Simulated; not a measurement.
According to DFT-PBE with PAW potentials, MgSe in the zinc blende structure (F-43m) relaxes to a = 5.995 Å. Se has 4 nearest neighbours from 2.60 Å (tetrahedral); Mg has 4 nearest neighbours from 2.60 Å (tetrahedral). Against the elements it lies at -1255 meV/atom, with no fitted shifts.

The Kohn–Sham gap is 2.54 eV (direct). The valence maximum lies at Γ and the conduction minimum at Γ. HSE06 on the same cell gives 3.51 eV. Gap from PBE with spin–orbit coupling: 2.42 eV. The electron mass is 0.19 mₑ (isotropic).

An equation-of-state fit gives a bulk modulus of 44.9 GPa. The relaxed-ion elastic constants in GPa are C11 = 57.3, C12 = 38.8, C44 = 23.5. The elastic constants imply a Debye temperature near 252 K. Perturbation theory gives ε∞ = 4.67. Letting the ions move raises it to ε0 = 7.30. Born charges are Se -1.91, Mg +1.91 e. The phonon dispersion is stable (no imaginary branch). Without the LO–TO term the highest mode at Γ lies at 261 cm⁻¹. Bader charges are Se -1.60, Mg +1.60 e.

The cell is a constructed one: a structure type filled with these elements; the Crystallography Open Database copy checked does not list it. COD files the formula under space group No. 225, so this cell is another polymorph or a model. Its standing as an ambient phase is unchecked. Symmetry was held in the PBE relaxation. The references are the lowest solids computed at this level, not always the standard phases. Spin–orbit coupling is left out wherever it is not named.

Potentials: the later of the program's two PAW sets.
